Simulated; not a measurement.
## BaF$_{2}$: from a starting cell to a relaxed one

The start is a generated cell, BaF2 built in the AFLOW prototype A2B_tP6_129_ac_c (C38, as in Cu2Sb). Cell shape, volume and atoms are optimised at zero target pressure with PBE (plane waves to 420 eV, PAW, scalar-relativistic). First-step values are on the input's coarse k-mesh.

Input (later rounds restart from its end on a renewed k-mesh):
Input:
```yaml
crystal:
  lattice:
    - [4.1327613, 0, 0]
    - [0, 4.1327613, 0]
    - [0, 0, 6.3059578]
  atoms:
    - { symbol: F, position: [0, 0, 0] }
    - { symbol: F, position: [0.5, 0.5, 0] }
    - { symbol: F, position: [0.5, 0, 0.27] }
    - { symbol: F, position: [0, 0.5, 0.73] }
    - { symbol: Ba, position: [0.5, 0, 0.7] }
    - { symbol: Ba, position: [0, 0.5, 0.3] }
basis: { ecutwfc: 420, ecutrho_ratio: 4, xc_grid: 2, fft_grid_basis: typed }
kpoints: { mp_grid: { grid: [6, 6, 4] } }
hamiltonian:
  xc: pbe
  dispersion: none
  pseudopotentials: { kind: paw }
scf: { occupations: { method: fermi_dirac, width: 0.05 } }
relax: { f_tol: 0.01, max_steps: 100, cell: { stress_tol: 0.02 } }
output: { forces: true, stress: true }
```

| Quantity | Value |
|---|---|
| Initial pressure | -3.2 GPa (negative: the cell is under tension) |
| Largest initial force | 4.42 eV/Å, on Ba5, Ba6 (atoms numbered as listed) |
| Outcome | The space group stays P4/nmm (No. 129) (the run could not lower it), with 6 atoms in the primitive cell |
| Energy released | 0.53 eV/atom |
| Volume change | +4.8 %, from 17.95 to 18.81 Å³/atom |
| Shortest distances (start → end) | The closest pairs of elements (up to four, under 3.6 Å), start → end: Ba–F 2.71 → 2.61 Å; F–F 2.68 → 2.89 Å |
| Optimiser moves | 12 |

Final structure:

Space group P4/nmm, origin choice 1 (No. 129); a = b = 4.086 Å, c = 6.762 Å, α = β = γ = 90.00°

```csv
atom,site,symmetry,x,y,z
F,2a,-4m2,0.0000,0.0000,0.0000
F,2c,4mm,0.5000,0.0000,0.3687
Ba,2c,4mm,0.0000,0.5000,0.2411
```

Final values are on a 8×8×5 k-mesh of the relaxed cell. No spin polarisation in the result.

The run could not lose the symmetry of its start: the end is stationary, and may be a saddle point rather than a minimum.

The relaxed structure here is a generated cell of BaF2: the first start was made by placing the elements on the sites of a structure type, and the end was not matched to a known phase here, so it may be hypothetical. Known forms of BaF2 include space group No. 225.
